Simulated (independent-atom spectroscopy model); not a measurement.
## X-ray reflectivity of CdTe / IrO₂ / ZrO₂ / Si

Simulated: specular X-ray reflectivity by Parratt recursion with Névot-Croce roughness and Henke factors; no beam divergence or background; θ is the grazing angle of incidence, not 2θ. Photon energy 6930.3 eV; layers from the top.

```csv
layer,density (g/cm³),thickness (nm),roughness of its top (nm)
CdTe,5.16,6.18,0.82
IrO₂,11.61,8.76,0.91
ZrO₂,5.27,3.2,0.53
Si,2.33,substrate,0.47
```

```
θ (°)  log₁₀ R
  0.1    -0.03
 0.15    -0.05
  0.2    -0.07
 0.25    -0.10
  0.3    -0.13
 0.35    -0.18
  0.4    -0.26
 0.45    -0.40
  0.5    -0.68
 0.55    -1.08
  0.6    -1.37
 0.65    -1.58
  0.7    -1.91
 0.75    -2.30
  0.8    -2.45
 0.85    -2.40
  0.9    -2.37
 0.95    -2.39
    1    -2.48
 1.05    -2.66
  1.1    -2.98
 1.15    -3.51
  1.2    -3.93
 1.25    -3.69
  1.3    -3.59
 1.35    -3.75
  1.4    -4.05
 1.45    -3.96
  1.5    -3.65
 1.55    -3.49
  1.6    -3.51
 1.65    -3.69
  1.7    -4.05
 1.75    -4.58
  1.8    -4.71
 1.85    -4.44
  1.9    -4.36
 1.95    -4.44
    2    -4.67
 2.05    -4.95
  2.1    -5.15
 2.15    -5.22
  2.2    -5.32
 2.25    -5.55
  2.3    -5.94
 2.35    -6.53
  2.4    -7.31
 2.45    -7.97
  2.5    -7.03
 2.55    -6.44
```

The reflectivity stays below one half from 0.45° on. Away from its ends the grid shows 5 minima deeper than 0.02 in log₁₀ R, and log₁₀ R is -6.4 at 2.55°.
